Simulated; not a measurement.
# MgNb4VO12: a ladder of calculations

Cell of run 1: a computed structure from the Materials Project (it need not be an observed phase), atoms as given.

```cif
data_structure
_symmetry_space_group_name_H-M 'P 1'
_symmetry_Int_Tables_number 1
_cell_length_a 5.2941
_cell_length_b 5.7341
_cell_length_c 7.6686
_cell_angle_alpha 84.690
_cell_angle_beta 89.683
_cell_angle_gamma 89.815
_cell_volume 231.79
loop_
_atom_site_label
_atom_site_type_symbol
_atom_site_fract_x
_atom_site_fract_y
_atom_site_fract_z
_atom_site_occupancy
Mg1 Mg 0.00088 0.41845 0.21352 1
Nb2 Nb 0.98434 0.98618 0.01455 1
Nb3 Nb 0.51045 0.51188 0.49296 1
Nb4 Nb 0.01712 0.98820 0.51241 1
Nb5 Nb 0.49099 0.50996 0.99380 1
V6 V 0.00031 0.41284 0.70704 1
O7 O 0.70695 0.24923 0.57789 1
O8 O 0.91061 0.06274 0.26928 1
O9 O 0.68646 0.83831 0.97274 1
O10 O 0.81811 0.71715 0.57795 1
O11 O 0.17785 0.71303 0.08633 1
O12 O 0.63957 0.52842 0.26250 1
O13 O 0.36940 0.53310 0.76177 1
O14 O 0.81520 0.35495 0.96190 1
O15 O 0.18359 0.35973 0.45699 1
O16 O 0.28822 0.25589 0.07698 1
O17 O 0.09650 0.05506 0.76990 1
O18 O 0.31535 0.83749 0.46910 1
```

Atoms are numbered from 1 in the order listed; like atoms form one site, named after its first atom.

All runs are DFT with the program (plane waves and PAW, scalar-relativistic unless spin–orbit coupling is named, Γ-centred meshes, Fermi–Dirac smearing where given) in this cell. Start moments of run 1 as typed (μB): 3 on each V, none on the rest.

Run 1: PBE, with a start moment, atoms as given; 420 eV, 5×4×3 k-points, smearing 0.02 eV.
Run 2: r2SCAN, with a start moment, atoms as given; 500 eV, 5×4×3 k-points, smearing 0.02 eV.
Run 3: PBE+U, with a start moment, atoms as given; 420 eV, 5×4×3 k-points, smearing 0.02 eV (U = 4.1 eV on V d).

```json
{"run": "1", "O7 V_zz (η)": "-3.65 (0.37)", "O15 V_zz (η)": "-2.75 (0.36)", "O17 V_zz (η)": "-4.02 (0.39)", "absolute moment (μB)": "3.2"}
{"run": "2", "O7 V_zz (η)": "-3.50 (0.14)", "O15 V_zz (η)": "-2.62 (0.41)", "O17 V_zz (η)": "-3.86 (0.64)", "absolute moment (μB)": "3.1"}
{"run": "3", "O7 V_zz (η)": "?", "O15 V_zz (η)": "?", "O17 V_zz (η)": "?", "absolute moment (μB)": "?"}
```

V_zz in 10²¹ V/m²; 3 of the 18 sets of like atoms are followed.

Problem. Estimate the row of run 3.

Solution. O7: -3.28 (0.19); O15: -2.57 (0.56); O17: -3.54 (0.93); absolute moment (μB): 3.1. It lies nearest to run 2, from whose tensors on these sites it differs by 0.63 at most (largest principal value of the difference, on O7). Taken one at a time, the Hubbard term moves the tensors on these sites by up to 1.23 (largest principal value of the change, on O17), the functional (r2SCAN with its higher cutoff) by 0.61 (O17). On O7 V_xx and V_yy change places between runs (or their axes turn by over 50°), so η hides a larger change.

Without spin–orbit coupling (the program notes it for Nb) the gradients can shift by some per cent, and by up to a factor of two, as the program warns. The magnetic order is the one that the run reached from its start moments, not necessarily the measured one. Without spin–orbit coupling (the program notes it for Nb) the gradients can shift by some per cent, and by up to a factor of two, as the program warns. For runs 1, 2, 3: All moments are parallel here, as the start or the cell imposes; many such compounds order antiparallel, where fields and spin densities carried over to other atoms largely cancel. In run 2 the program didn't check the stability of the electronic state in full, so a lower one may lie near. In run 1 the gap is small for the k-mesh or the smearing, and small gradients can still move by 0.1 × 10²¹ V/m² or more. In runs 1, 2, 3 the atoms aren't at the calculated equilibrium (largest force 0.55, 0.72, 0.61 eV/Å). The cell isn't the equilibrium one in runs 1, 2 (calculated pressure -5, -9 GPa), and the entry's cell may itself be off.

Timing: 3 timed runs behind this (inputs of 18 atoms) needed 4.6 to 8.7 min of wall time each, on 2 threads of Intel Xeon at 2.5 GHz (Skylake/Cascade Lake). Launch command: `dft run input.yaml --threads 2 --pin off --max-ram 5120MiB --backend cpu --events-out ev --progress --plain --runs-dir out`. The hosts were shared, so the times are rough. The program was a development build.
